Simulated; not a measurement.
CaF2 (rutile, space group No. 136) under volume change, plane-wave PAW PBE, shape and atoms relaxed at each volume.

```tsv
V (Å³/atom)	E − E(relaxed) (meV/atom)	P (GPa)	gap on the k-mesh (eV)
14.914	?	?	?
15.406	?	?	?
15.898	3.0	2.03	6.89
16.389	0.0	0.00	6.77
16.881	2.7	-1.72	6.65
17.373	10.3	-3.16	6.53
17.864	21.8	-4.36	6.43
```

Task: Complete the blanks.

Result: 
- 14.914, E − E(relaxed) (meV/atom): 30.5
- 14.914, P (GPa): 7.22
- 14.914, gap on the k-mesh (eV): 7.15
- 15.406, E − E(relaxed) (meV/atom): 12.8
- 15.406, P (GPa): 4.42
- 15.406, gap on the k-mesh (eV): 7.02

Task: What does a third-order Birch–Murnaghan fit give for V₀, B₀ and B′?

Result: V₀ = 16.39 Å³/atom, B₀ = 61.8 GPa, B′ = 4.6.

Task: How does the gap respond to pressure near equilibrium?

Result: dE_g/d ln V ≈ -4.0 eV, so dE_g/dP = −(dE_g/d ln V)/B₀ ≈ 65 meV/GPa (for the gap sampled on this mesh).

Space group P4_2/mnm (rutile). A made-up cell: these elements were put on the sites of a structure type; neither database checked (COD, Materials Project) lists it. It is not the phase usual at ambient conditions (space group No. 225). Symmetry was held in the PBE relaxation; whether a distortion lowers the energy is not shown.

Potentials: the later of the program's two PAW sets.
